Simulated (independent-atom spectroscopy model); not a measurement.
**Electron backscattering and penetration of CrAg₃ClO₄**

Material: CrAg₃ClO₄, density 5.257 g/cm³ (from a DFT-relaxed cell). Monte Carlo simulation with 6000 electron tracks, free-atom Dirac elastic cross sections and the Joy-Luo stopping power; no straggling, secondaries or channelling.

Input settings:

```yaml
task: "sem"
elements: ["Cr", "Ag", "Cl", "O"]
counts: [1, 3, 1, 4]
density: 5.257   # g/cm^3
beam_energy: [3, 10, 20]   # keV
tilt: 30   # deg
```

Beam tilt 30° from the normal.

```
beam (keV)  backscatter coefficient  mean exit energy / beam energy  depth holding 99 % of tracks (nm)  median deposition depth (nm)  radius holding 90 % of exits (nm)
         3                     0.35                            0.71                                 85                            25                                 43
        10                     0.36                            0.72                                550                           160                                310
        20                     0.36                            0.73                               1700                           500                                980
```

Run: 0.85 s of CPU time on 1 thread of Intel(R) Xeon(R) Processor @ 2.60GHz (shared host), peak memory 0.87 GiB.
